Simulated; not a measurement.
YB₂C₂ in space group P4/mbm (No. 127; Y on 2a, B on 4h, C on 4h) at seven volumes, plane-wave PAW PBEsol, shape and atoms relaxed at each. One row is withheld.

| V (Å³/atom) | P (GPa) |
|---|---|
| 9.056 | 18.48 |
| 9.354 | ? |
| 9.653 | 5.25 |
| 9.951 | 0.00 |
| 10.250 | -4.55 |
| 10.548 | -8.45 |
| 10.847 | -11.69 |

Task: Fit the shown pressures and predict the withheld one.

Result: Third-order Birch–Murnaghan: P = (3/2)B₀(x^(7/2) − x^(5/2))[1 + (3/4)(B′ − 4)(x − 1)] with x = (V₀/V)^(2/3). Least squares on the six rows gives V₀ = 9.950 Å³/atom, B₀ = 162.0 GPa, B′ = 4.08. At V = 9.354, x = 1.0420 and P = 11.35 GPa. The run itself gave 11.37 GPa.

The workflow started from a Materials Project entry (that database holds measured and hypothetical structures alike); the Crystallography Open Database copy checked does not list it. B and C are ordered on their own sites in the planar nets. Whether it is the stable phase at ambient conditions was not checked. The PBEsol relaxation kept the symmetry of its start; its stability against distortions is not shown here. The run is not spin-polarised.

Potentials: the later of the program's two PAW sets.
